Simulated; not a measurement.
KCr3O8 in space group C2/m (No. 12; Pearson symbol mS24) under volume change, the unnamed program at the r²SCAN level (PAW), shape and atoms relaxed at each volume.

| V (Å³/atom) | E − E(relaxed) (meV/atom) | P (GPa) | gap on the k-mesh (eV) |
|---|---|---|---|
| 13.444 | 12.1 | 3.20 | 1.18 |
| 13.887 | 5.1 | 1.95 | 1.19 |
| 14.330 | (withheld) | (withheld) | (withheld) |
| 14.774 | 0.0 | -0.01 | 1.20 |
| 15.217 | (withheld) | (withheld) | (withheld) |
| 15.660 | 4.2 | -1.41 | 1.23 |
| 16.103 | 8.8 | -1.93 | 1.24 |

Problem. What belongs in the gaps?

Solution. 
- 15.217, E − E(relaxed) (meV/atom): 1.1
- 15.217, P (GPa): -0.79
- 15.217, gap on the k-mesh (eV): 1.22
- 14.330, E − E(relaxed) (meV/atom): 1.2
- 14.330, P (GPa): 0.85
- 14.330, gap on the k-mesh (eV): 1.19

Problem. What does a third-order Birch–Murnaghan fit give for V₀, B₀ and B′?

Solution. V₀ = 14.76 Å³/atom, B₀ = 27.4 GPa, B′ = 4.8.

Problem. How does the gap respond to pressure near equilibrium?

Solution. dE_g/d ln V ≈ 0.4 eV, so dE_g/dP = −(dE_g/d ln V)/B₀ ≈ -13 meV/GPa (for the gap sampled on this mesh).

The first step of the workflow began from a Materials Project structure, measured or hypothetical; the Crystallography Open Database files this formula in space group No. 12, but the cells were not matched. Its standing as an ambient phase is unchecked. The cell was relaxed with r²SCAN under the symmetry of its start; whether a distortion lowers the energy is not shown. Spin order of the final state: ferromagnetic. The primitive cell holds only one Cr with a large moment (about 2.6 μB), so antiferromagnetic order between these Cr atoms does not fit in it and was not tried; the ground-state order is open. Other orbital occupations within this spin state were not tried. No Hubbard U is applied.

Potentials: the later of the program's two PAW sets.
